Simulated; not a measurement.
AlCo3N:
```
CELL_PARAMETERS angstrom
      3.73760     0.00000     0.00000
      0.00000     3.73760     0.00000
      0.00000     0.00000     3.73760
ATOMIC_POSITIONS crystal
  Al 0.00000 0.00000 0.00000
  N  0.50000 0.50000 0.50000
  Co 0.00000 0.50000 0.50000
  Co 0.50000 0.50000 0.00000
  Co 0.50000 0.00000 0.50000
```
The run is spin-polarised; directions of the spins, atom by atom: 0 0 ↑ ↑ ↑.

Relaxed with PBE. Special points in fractions of this cell's reciprocal vectors: Γ (0.000, 0.000, 0.000); X (0.000, 0.500, 0.000); M (0.500, 0.500, 0.000); R (0.500, 0.500, 0.500).

List the band energies nearest the Fermi level at these points for DFT-PBE with PAW potentials.

In eV from the Fermi level; about four levels below and three above (degenerate sets whole), none deeper than 8.9 eV; points with the same levels are listed once.

| k | below | above |
|---|---|---|
| Γ ↑ | -0.96 -0.96 -0.96 -0.60 | 1.64 2.33 2.33 2.33 |
| X ↑ | -1.25 -0.96 -0.87 -0.87 | 1.75 2.06 4.26 4.26 |
| M ↑ | -0.79 -0.38 -0.38 -0.14 | 3.12 3.78 3.78 |
| R ↑ | -1.13 -1.13 -0.88 -0.88 -0.88 | 0.89 0.89 0.89 |
| Γ ↓ | -1.09 -1.09 -0.94 -0.94 -0.94 | 0.37 0.37 0.37 |
| X ↓ | -1.19 -0.86 -0.86 -0.21 | 0.22 0.22 0.37 |
| M ↓ | -0.67 -0.60 -0.48 -0.36 | 0.77 0.77 0.87 |
| R ↓ | -1.52 -1.52 -1.52 -0.59 -0.59 | 0.34 0.34 0.34 |

Space group Pm-3m (anti-perovskite). A made-up cell: these elements were put on the sites of a structure type; neither database checked (COD, Materials Project) lists it. Whether it is the stable phase at ambient conditions was not checked. The cell was relaxed with PBE under the symmetry of its start; its stability against distortions is not shown here. Spin order of the final state: ferromagnetic, the only order run, not a proven ground state. No Hubbard U is applied.

Potentials: the earlier of the program's two PAW sets.
